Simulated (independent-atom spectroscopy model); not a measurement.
# X-ray reflectivity of SrTiO₃ / Al₂O₃

Model calculation of the specular X-ray reflectivity by Parratt recursion with Névot-Croce roughness and Henke factors; no beam divergence or background; θ is the grazing angle of incidence, not 2θ. Photon energy 10000 eV; layers from the top.

| layer | density (g/cm³) | thickness (nm) | roughness of its top (nm) |
| --- | --- | --- | --- |
| SrTiO₃ | 5.11 | 2.62 | 0.64 |
| Al₂O₃ | 3.95 | substrate | 0.77 |

```tsv
θ (°)	log₁₀ R
0.1	-0.01
0.15	-0.02
0.2	-0.03
0.25	-0.69
0.3	-1.26
0.35	-1.62
0.4	-1.89
0.45	-2.13
0.5	-2.33
0.55	-2.52
0.6	-2.71
0.65	-2.88
0.7	-3.05
0.75	-3.22
0.8	-3.39
0.85	-3.56
0.9	-3.72
0.95	-3.89
1	-4.06
1.05	-4.23
1.1	-4.40
1.15	-4.57
1.2	-4.73
1.25	-4.89
1.3	-5.04
1.35	-5.19
1.4	-5.33
1.45	-5.46
1.5	-5.60
1.55	-5.72
1.6	-5.85
1.65	-5.98
1.7	-6.11
1.75	-6.24
1.8	-6.38
1.85	-6.52
1.9	-6.66
1.95	-6.81
2	-6.96
2.05	-7.11
```

The reflectivity stays below one half from 0.25° on. Away from its ends the grid shows no minima deeper than 0.02 in log₁₀ R, and log₁₀ R is -7.1 at 2.05°.
